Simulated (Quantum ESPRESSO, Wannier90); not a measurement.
## TiS$_{2}$ monolayer, plane waves to Wannier functions

```
begin unit_cell_cart
ang
    3.4257400577    0.0000000000    0.0000000000
   -1.7128700288    2.9667779167    0.0000000000
    0.0000000000    0.0000000000   16.8047019512
end unit_cell_cart
begin atoms_frac
Ti   0.3333333333 -0.3333333333  0.0000161131
S    0.0000000000  0.0000000000 -0.0834499166
S   -0.3333333333  0.3333333333  0.0834499166
end atoms_frac
```

Structure: Materials Project mp-2156, symmetrised, not relaxed again. Computed values, not measurements, from PBEsol: Quantum ESPRESSO (norm-conserving PseudoDojo potentials, cutoff 68 Ry, no spin polarisation, no spin-orbit coupling) on a Γ-centred 12×12×1 mesh, then Wannier90. Density: 12×12×1 mesh, cold smearing 0.01 Ry. The layer is cut from the bulk entry, unrelaxed, and repeats every 16.8 Å along c. The gap is small at this level and was sampled on the meshes and a path alone.

A tight-binding model is made by disentanglement and projection with no localisation steps (num_iter = 0), so the 11 orbitals stay atom-like: hydrogen-like Ti: d; S: p, axes along x, y, z; frozen window up to 1.58 eV relative to the valence-band maximum. It follows pw.x to 0.3 meV rms for states up to 1.1 eV relative to the valence-band maximum. Matrix elements depend on this choice of orbitals and windows.

Q: What are the on-site energies relative to the valence-band maximum, and how fast do the hoppings decay?

A: 
```csv
atom,orbitals,energy (eV)
Ti1,dz2,0.46
Ti1,dxz dyz,0.90
Ti1,dx2-y2 dxy,0.62
S2,pz,-1.61
S2,px py,-1.67
S3,pz,-1.62
S3,px py,-1.67
```

```json
[
 {"distance of the centres (Å)": "2–3", "largest modulus (eV)": "1.4"},
 {"distance of the centres (Å)": "3–4", "largest modulus (eV)": "0.72"},
 {"distance of the centres (Å)": "4–5", "largest modulus (eV)": "0.15"},
 {"distance of the centres (Å)": "5–6", "largest modulus (eV)": "0.036"},
 {"distance of the centres (Å)": "6–7", "largest modulus (eV)": "0.042"},
 {"distance of the centres (Å)": "7–8", "largest modulus (eV)": "0.018"},
 {"distance of the centres (Å)": "8–9", "largest modulus (eV)": "0.0050"},
 {"distance of the centres (Å)": "9–10", "largest modulus (eV)": "0.0026"},
 {"distance of the centres (Å)": "10–11", "largest modulus (eV)": "0.0043"},
 {"distance of the centres (Å)": "11–12", "largest modulus (eV)": "0.0014"},
 {"distance of the centres (Å)": "12–13", "largest modulus (eV)": "0.0010"}
]
```
